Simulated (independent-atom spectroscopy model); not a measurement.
Simulated ion backscattering from a thin film (Rutherford cross sections with L'Ecuyer screening, mean atomic weights, no energy loss or resonances); ideal resolution, and atoms about as light as the ion give no peak. Conditions: 2.3 MeV ⁴He ions, scattering angle 170°.

Task: Which composition gives this spectrum?

```
energy (keV)  relative intensity
        1721                60.8
        1848               100.0
        2086                70.7
```

In this model the signal per atom, relative to the largest, is 0.143 for the peak at 1721, 0.236 for the peak at 1848, 1.00 for the peak at 2086.

A. Dy₂MnGe₄
B. DyMn₆Ge₆
C. DyMn₂Ge₂
D. DyMnGe

Result: B. Assignments: 1721 Mn, 1848 Ge, 2086 Dy. Intensity over signal per atom gives Mn 60.8/0.143 ≈ 420, Ge 100.0/0.236 ≈ 420, Dy 70.7/1.00 ≈ 71, in the ratio 6 : 6 : 1.
